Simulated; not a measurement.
**Two-dimensional ZrGe2P4, first-principles data**

ZrGe₂P₄:
```xyz
7
Lattice="3.6854 0.0000 0.0000 -1.8427 3.1916 0.0000 0.0000 0.0000 46.0000" Properties=species:S:1:pos:R:3 pbc="T T F"
P      0.0000     2.1278    18.1964
Ge     1.8427     1.0639    19.2019
P      1.8427     1.0639    21.4866
Zr     0.0000     0.0000    23.0000
P      0.0000     2.1278    24.5134
Ge     0.0000     2.1278    26.7981
P      1.8427     1.0639    27.8036
```
The layer is periodic in x and y and isolated along z.

Method: the unnamed program at the r²SCAN+D4 level (PAW). Lattice and atoms are relaxed at this level; other levels are named.

Structure:

| Item | Value |
|---|---|
| In-plane lattice | a = 3.685 Å |
| Distance between the outermost nuclei | 9.61 Å |

Electronic structure:

| Quantity | Value |
|---|---|
| Electronic character | metallic |
| Work function | 5.12 eV |
| Gap with spin–orbit coupling | none |

Charges:

| Item | Result |
|---|---|
| Bader charges | P -1.15 to -0.52, Ge +0.75, Zr +1.84 e |

Space group P-3m1 (MA2Z4 (octahedral core, outer Z over the far inner Z)-type). The layer was typed in or built on a layer type; whether it exists free-standing was not checked. Symmetry was held in the r²SCAN+D4 relaxation; whether a distortion lowers the energy is not shown. The run is not spin-polarised. Scalar-relativistic: spin–orbit coupling is off unless named, which matters more the heavier the elements.

Potentials: the later of the program's two PAW sets.
